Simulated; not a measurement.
Phonons of a relaxed structure of Al by density-functional perturbation theory (low response-accuracy setting, no LO–TO term) at Γ and zone-boundary points with q components 0 or ½ of the primitive reciprocal vectors. Computed with PBE (plane waves to 420 eV, PAW, scalar-relativistic). Γ-centred k-mesh 20×20×20, Fermi–Dirac smearing 0.05 eV. The values are rounded to 5 cm⁻¹; in metals and narrow-gap cells they move by 10 % and more with mesh and smearing.

```
CELL_PARAMETERS angstrom
      0.00000     2.02015     2.02015
      2.02015     0.00000     2.02015
      2.02015     2.02015     0.00000
ATOMIC_POSITIONS crystal
  Al 0.00000 0.00000 0.00000
```

Space group Fm-3m (No. 225), fcc (Cu type).

Task: Is this structure dynamically stable at those wavevectors?

Result: No instability shows at these points (nothing beyond 15i cm⁻¹, the threshold used here). Other wavevectors were not sampled, so this does not prove stability.

Task: Give the phonon wavenumbers.

Result: 
```json
[
 {"q": "Γ", "wavenumbers (cm⁻¹; i marks imaginary)": "0 (×3)"},
 {"q": "L (½, 0, 0)", "wavenumbers (cm⁻¹; i marks imaginary)": "135 (×2), 320"},
 {"q": "X (½, ½, 0)", "wavenumbers (cm⁻¹; i marks imaginary)": "190 (×2), 320"}
]
```

No spin polarisation in the result.
